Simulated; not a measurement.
AlB₂:
Space group P6/mmm (No. 191); a = 2.995 Å, b = 2.995 Å, c = 3.262 Å, α = 90.00°, β = 90.00°, γ = 120.00°

| atom | site | symmetry | x | y | z |
|---|---|---|---|---|---|
| Al | 1a | 6/mmm | 0.0000 | 0.0000 | 0.0000 |
| B | 2d | -6m2 | 0.3333 | 0.6667 | 0.5000 |

Relaxed with r²SCAN.

Problem. Which orbitals make up the states near the Fermi level in r²SCAN in a plane-wave PAW code?

Solution. Within 0.5 eV of the Fermi level: B 2p 44 %, Al 3s 26 %, Al 3p 19 %, B 2s 5 %, outside the projected shells 7 %. Projections are on Löwdin-orthogonalised atomic valence shells; empty p or d shells of many metals are not among them.

Problem. Tabulate the density of states.

Solution. States/eV per cell of 3 atoms, in 0.25 eV bins, energy from the Fermi level.

```csv
E (eV),total,B 2p,Al 3p,Al 3s
-7.85,0.64,0.42,0.10,0.03
-7.60,0.72,0.47,0.11,0.03
-7.35,0.74,0.49,0.12,0.03
-7.10,0.73,0.49,0.11,0.03
-6.85,0.71,0.49,0.10,0.02
-6.60,0.74,0.51,0.10,0.02
-6.35,0.74,0.52,0.10,0.02
-6.10,0.76,0.55,0.10,0.02
-5.85,0.78,0.57,0.09,0.02
-5.60,0.81,0.61,0.09,0.02
-5.35,0.87,0.67,0.09,0.02
-5.10,1.00,0.78,0.11,0.04
-4.85,1.03,0.81,0.11,0.04
-4.60,1.04,0.84,0.10,0.04
-4.35,1.00,0.81,0.10,0.04
-4.10,0.88,0.70,0.09,0.04
-3.85,0.79,0.63,0.09,0.04
-3.60,0.73,0.58,0.08,0.04
-3.35,0.69,0.54,0.08,0.03
-3.10,0.65,0.52,0.07,0.03
-2.85,0.62,0.49,0.07,0.03
-2.60,0.58,0.47,0.06,0.03
-2.35,0.56,0.45,0.06,0.03
-2.10,0.53,0.43,0.06,0.03
-1.85,0.50,0.40,0.05,0.03
-1.60,0.40,0.31,0.05,0.03
-1.35,0.33,0.24,0.05,0.03
-1.10,0.28,0.17,0.04,0.05
-0.85,0.26,0.15,0.05,0.06
-0.60,0.28,0.15,0.05,0.07
-0.35,0.31,0.14,0.05,0.08
-0.10,0.34,0.15,0.06,0.09
0.15,0.36,0.16,0.07,0.09
0.40,0.39,0.17,0.08,0.10
0.65,0.43,0.18,0.09,0.10
0.90,0.47,0.20,0.10,0.10
1.15,0.50,0.20,0.11,0.11
1.40,0.52,0.20,0.11,0.11
1.65,0.52,0.19,0.11,0.11
1.90,0.56,0.19,0.11,0.12
2.15,0.59,0.19,0.11,0.13
2.40,0.60,0.17,0.11,0.14
2.65,0.71,0.18,0.12,0.17
2.90,0.91,0.23,0.16,0.21
3.15,1.05,0.27,0.19,0.24
3.40,1.17,0.35,0.23,0.24
3.65,1.21,0.39,0.26,0.23
3.90,1.15,0.38,0.25,0.22
4.15,0.94,0.34,0.19,0.16
4.40,0.86,0.34,0.17,0.13
4.65,1.03,0.39,0.22,0.15
```

The cell was relaxed with r²SCAN under the symmetry of its start; of distortions, only those at the zone centre were tested.

Potentials: the later of the program's two PAW sets.
